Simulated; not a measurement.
A plane-wave DFT run (scalar-relativistic PAW potentials unless the input names others): input and command.

```yaml
crystal:
  lattice:
    - [4.6055767307, 0.0, 0.0]
    - [0.0, 4.6055767307, 0.0]
    - [0.0, 0.0, 4.6055767307]
  atoms:
    - { symbol: Ca, position: [0.0, 0.0, 0.0] }
    - { symbol: Mg, position: [0.5, 0.5, 0.0] }
    - { symbol: Mg, position: [0.5, 0.0, 0.5] }
    - { symbol: Mg, position: [0.0, 0.5, 0.5] }
basis:
  xc_grid: 2
kpoints:
  mp_grid: { grid: [10, 10, 10] }
hamiltonian:
  xc: pbesol
  pseudopotentials: { kind: paw, source: jth }
scf:
  occupations: { method: gaussian, width: 0.1 }
output:
  forces: true
  eigenvalues: true
  stress: true
```

```bash
dft run input.yaml --threads 1 --pin off --max-ram 1331MiB --backend cpu --events-out ev --progress --plain --runs-dir out
```

Abridged log:
```
Error: inconsistent input (hamiltonian.pseudopotentials.source, hamiltonian.xc, hamiltonian.pseudopotentials.xc_functional): this build's library has no table of `source: jth` for `kind: paw` and the PBEsol files: it has one for `kind: paw` and the PBE files, or for `kind: paw` and the LDA files. Leave `source` out
```

Apart from outputs and empty bands, the input differs from a reference run on usual settings in hamiltonian.pseudopotentials: not typed → {"kind": "paw", "source": "jth"}; basis.xc_grid: not typed → 2; basis.ecutwfc: 420 → not typed. The reference, at the same geometry (not necessarily relaxed), gave pressure 2.86 GPa, largest force 0.000 eV/Å, no gap on the mesh. The program refused this input.